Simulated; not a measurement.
YAs:
```
CELL_PARAMETERS angstrom
      0.00000     2.91264     2.91264
      2.91264     0.00000     2.91264
      2.91264     2.91264     0.00000
ATOMIC_POSITIONS crystal
  Y  0.50000 0.50000 0.50000
  As 0.00000 0.00000 0.00000
```

Relaxed with PBE. Special points in fractions of this cell's reciprocal vectors: Γ (0.000, 0.000, 0.000); X (0.500, 0.000, 0.500); U (0.625, 0.250, 0.625); K (0.375, 0.375, 0.750); L (0.500, 0.500, 0.500); W (0.500, 0.250, 0.750).

List the band energies nearest the Fermi level at these points for PBE (plane waves, PAW).

In eV from the Fermi level; about four levels below and three above (degenerate sets whole), none deeper than 8.9 eV; points with the same levels are listed once.

| k | below | above |
|---|---|---|
| Γ | – | 0.41 0.41 0.41 |
| X | -2.83 -0.79 -0.79 -0.46 | 3.08 4.11 4.36 4.36 |
| U | -2.73 -2.66 -1.49 | 1.29 3.86 4.25 |
| L | -4.34 -2.04 -2.04 | 3.62 3.62 3.64 |
| W | -2.43 -2.43 -2.35 | 2.69 2.69 3.70 |

Space group Fm-3m (rock salt). The workflow started from an entry of the Crystallography Open Database (COD). Whether it is the stable phase at ambient conditions was not checked. The cell was relaxed with PBE under the symmetry of its start; whether a distortion lowers the energy is not shown. The run is not spin-polarised. Scalar-relativistic: spin–orbit coupling is off unless named, which matters more the heavier the elements.

Potentials: the later of the program's two PAW sets.
